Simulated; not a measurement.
SiO2 (space group Fd-3m)

```
SiO2
1.0
    0.00000     3.71490     3.71490
    3.71490     0.00000     3.71490
    3.71490     3.71490     0.00000
Si O
2 4
Direct
  0.75000   0.75000   0.75000
  0.50000   0.50000   0.50000
  0.62500   0.62500   0.12500
  0.62500   0.12500   0.62500
  0.62500   0.62500   0.62500
  0.12500   0.62500   0.62500
```

The slice is a {110} plane (indices of the conventional cell) through the point (0.500, 0.500, 0.500) (fractional), spanned by u = [100] and v = [1 -1 -1] in vectors of this cell: u (5.25 Å) and v (7.43 Å, at 90° to u). It covers one period; positions are fractions (u, v).

These are PBEsol (plane waves to 420 eV, PAW, scalar-relativistic) values and carry that method's errors. k mesh 8×8×8. These are valence fields of a PAW run, semicore shells included where kept as valence: close to a nucleus they are smooth pseudo fields. SiO2 was relaxed with its symmetry unable to fall. This is a high-temperature form of SiO2.

What is the valence density on the shortest Si–O line in this plane (1.61 Å), at its midpoint?

1.24 e/Å³.

What is the ELF at the midpoint of the shortest Si–O line in this plane (1.61 Å)?

0.8.

The ELF has a maximum in the middle third of the Si–O line. Where, and how high?

0.85, 0.9 Å from Si.

Sketch the electron localisation function (ELF) on this plane as a map.


```
|xx11669999999999662200226699999999996611|
|0044999999889999883311338899998899999944|
|22559999xxxxxx99995511559999xxxxxx999955|
|11559999xxxxxx99995522559999xxxxxx999955|
|1133889999889999994400449999998899998833|
|00226699999999996611xx116699999999996622|
|001144778888886622xxxxxx2266888888774411|
|00002244444433220000xx000022334444442200|
|0000001111111111111100111111111111110000|
|0000000000000011112222221111000000000000|
|0000000000000011111111111111000000000000|
|0000000000000000001111110000000000000000|
|0000000000000000000000000000000000000000|
|0000000000000000000000000000000000000000|
|0000000000000000000000000000000000000000|
|0000000000000000000000000000000000000000|
|0000000000000000000000000000000000000000|
|0000000000000000000000000000000000000000|
|0000000000000000000000000000000000000000|
|0000000000000000000000000000000000000000|
|0000000000000000000000000000000000000000|
|0000000000000000000000000000000000000000|
|1111000000000000000000000000000000000011|
|1111111100000000000000000000000000111111|
|2222111100000000000000000000000000111122|
|0011111111111111000000000011111111111111|
|xx00002233444444220000002244444433220000|
|xxxx2266888888774411001144778888886622xx|
```
Scale: ten equal steps from 0.00 (start of '0') to 0.85 (end of '9'), in the order '0123456789'. Values: electron localisation function (ELF). The map has 20 points along u (two characters each, u = 0 at the left) and 28 along v (v = 0 in the bottom row). Points within 0.3 Å of a nucleus are blanked (x), as the pseudised field means little there.
